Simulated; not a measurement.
## CdGeO3, first-principles data

CdGeO$_{3}$:
```
CELL_PARAMETERS angstrom
      2.59298     1.49706     5.07295
     -2.59298     1.49706     5.07295
      0.00000    -2.99411     5.07295
ATOMIC_POSITIONS crystal
  Cd 0.63213 0.63213 0.63213
  Cd 0.36787 0.36787 0.36787
  Ge 0.84037 0.84037 0.84037
  Ge 0.15963 0.15963 0.15963
  O  0.03556 0.43956 0.81148
  O  0.96444 0.56044 0.18852
  O  0.81148 0.03556 0.43956
  O  0.18852 0.96444 0.56044
  O  0.43956 0.81148 0.03556
  O  0.56044 0.18852 0.96444
```

Space group R-3 (No. 148); conventional cell a = b = 5.1860 Å, c = 15.2189 Å, α = β = 90.00°, γ = 120.00°.

Method: PBE in a plane-wave PAW code. Structure relaxed to zero pressure with the same functional. Other levels are named where they apply.

**Cell and energy**

```json
{
  "volume_per_atom": "11.82 Å³",
  "density": "6.55 g/cm³",
  "Formation energy from the elements (no fitted shifts)": "-1.40 eV/atom"
}
```

**Electronic structure**

```json
{
  "band_gap": "1.41 eV (indirect)",
  "valence_band_maximum": "off the standard path, at k = (0.219, -0.396, -0.198) in fractions of the reciprocal vectors",
  "conduction_band_minimum": "at Γ",
  "smallest_direct_gap_on_the_standard_path": "1.60 eV",
  "electron_effective_mass": "0.17, 0.18, 0.18 mₑ (principal values)",
  "hole_effective_mass": "1.4, 2.8, 3.5 mₑ (principal values)"
}
```

**Mechanics**

```json
{
  "Bulk modulus (Birch–Murnaghan fit)": "138 GPa",
  "Pressure derivative B′": "5.7"
}
```

The workflow started from a Materials Project entry (that database holds measured and hypothetical structures alike); the Crystallography Open Database copy checked does not list it. COD files the formula under space group No. 15. Whether it is the stable phase at ambient conditions was not checked. Symmetry was held in the PBE relaxation; its stability against distortions is not shown here. The references are the lowest solids computed at this level, not always the standard phases (solids in place of the gases). Scalar-relativistic: spin–orbit coupling is off unless named, which matters more the heavier the elements.

Potentials: the later of the program's two PAW sets.
